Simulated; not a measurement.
Input and command of a calculation (plane waves; scalar-relativistic PAW potentials unless the input names others):

```yaml
crystal:
  lattice:
    - [3.1028074712, 0.0, 0.0]
    - [0.0, 3.1028074712, 0.0]
    - [0.0, 0.0, 3.1028074712]
  atoms:
    - { symbol: Re, position: [0.0, 0.0, 0.0] }
    - { symbol: Os, position: [0.5, 0.5, 0.5] }
  symmetry: { detect: false }
basis:
  ecutwfc: 420
kpoints:
  mp_grid: { grid: [6, 6, 6] }
hamiltonian:
  xc: pbe
scf:
  occupations: { method: gaussian, width: 0.1 }
  algorithm: density_mixing
output:
  forces: true
  eigenvalues: true
  stress: true
```

```bash
dft run input.yaml --threads 1 --pin off --max-ram 2560MiB --backend cpu --events-out ev --progress --plain --runs-dir out
```

Abridged log:
```
Pseudopotentials: kind: paw
Pseudopotential: Re, paw, valence charge 15, recommended cutoff 420 eV (normal)
Pseudopotential: Os, paw, valence charge 16, recommended cutoff 420 eV (normal)
Functional definition: PBE
Crystal: 2 atoms, lattice volume = 29.872 Å³
Basis set: ecut = 420 eV, 587 PW (Γ), exchange–correlation on 48×48×48 points (8 copies of the dense FFT grid, shifted against one another)
Bands: 20, of which v1, the nominal top of the filled ones, is band 16 counted from 1 (15 counted from 0)
Symmetry: 1 space group operations
k-points: 112 of 216 (time reversal used)
Initial density: superposition of atomic densities (neutral atoms: chi_scale 0, normalization atom), corrected by the library's trained network
Initial wavefunctions: pseudopotential atomic-orbital guess
Functional: x = pbe(κ = 0.804, μ = 0.21951497), c = pbe(β = 0.06672455)
SCF iter   1: F=—  HF=-22251.352405 eV  |F-HF|=—  |Δ(HF+E_count)|=         —  Δρ=1.72e-2  dr2=1.46e-1  ethr=1.77e-3  ⟨swp⟩=4.7  Hψ=8891  notcnv=0
SCF iter   2: F=—  HF=-22251.345054 eV  |F-HF|=—  |Δ(HF+E_count)|=   7.35e-3  Δρ=1.25e-2  dr2=8.45e-2  ethr=4.71e-4  ⟨swp⟩=1.0  Hψ=3136  notcnv=0
SCF iter   3: F=—  HF=-22251.333997 eV  |F-HF|=—  |Δ(HF+E_count)|=   1.11e-2  Δρ=1.77e-3  dr2=8.65e-4  ethr=2.72e-4  ⟨swp⟩=1.2  Hψ=2237  notcnv=0
SCF iter   4: F=—  HF=-22251.333934 eV  |F-HF|=—  |Δ(HF+E_count)|=   6.23e-5  Δρ=3.79e-4  dr2=2.41e-5  ethr=2.79e-6  ⟨swp⟩=2.3  Hψ=3229  notcnv=0
SCF iter   5: F=—  HF=-22251.333917 eV  |F-HF|=—  |Δ(HF+E_count)|=   1.68e-5  Δρ=4.23e-5  dr2=2.90e-7  ethr=7.77e-8  ⟨swp⟩=2.2  Hψ=3707  notcnv=0
SCF iter   6: F=-22251.333917 eV  HF=-22251.333917 eV  |F-HF|=4.50e-9  |Δ(HF+E_count)|=   5.89e-9  Δρ=8.01e-6  dr2=4.15e-9  ethr=3.23e-10  ⟨swp⟩=5.6  Hψ=8910  notcnv=0
SCF 1 converged in 6 iterations: F = -22251.333917 eV  dr2 = 4.15e-9
SCF converged after 6 iterations
Free energy (F): -22251.333917 eV
Harris-Foulkes:  -22251.333917 eV  (|F-HF|=4.50e-9)
Internal energy: -22251.321961 eV  (E = F + TS)
E sigma→0 (E₀):  -22251.327939 eV
Entropy (-TS):   -0.011956 eV (-5.978 meV/atom)
Fermi energy:    24.408892 eV
--- Forces (eV/Å), atoms counted from 1 ---
  atom   1  Re     0.00000703    -0.00000511     0.00000641
  atom   2  Os    -0.00000460     0.00000337    -0.00000423
--- Stress (GPa, compression-positive) ---
        0.420115      -0.000004       0.000000
       -0.000004       0.420134       0.000000
        0.000000       0.000000       0.420279
  P = ⅓ Tr σ = 0.4202 GPa (4.202 kbar)
```

Apart from outputs, empty bands and the relaxation, which only the reference makes, the input differs from a reference run on usual settings in crystal.symmetry: not typed → {"detect": false}; scf.algorithm: not typed → "density_mixing"; kpoints.mp_grid.grid: [18, 18, 18] → [6, 6, 6]. The reference, at the same geometry, ended its own course with pressure 0.00 GPa, largest force 0.000 eV/Å, no gap on the mesh. This run converged in 6 SCF iterations with an energy at zero smearing 17.11 meV/atom above the reference's, pressure 0.42 GPa, largest force 0.000 eV/Å, no gap on the mesh. Its k mesh is looser than usual, and the result moved.

The run took 6.5 s on 1 thread of AMD EPYC 7R43 64-Core Processor (Zen 3), with other jobs on the host, peak memory 0.37 GiB.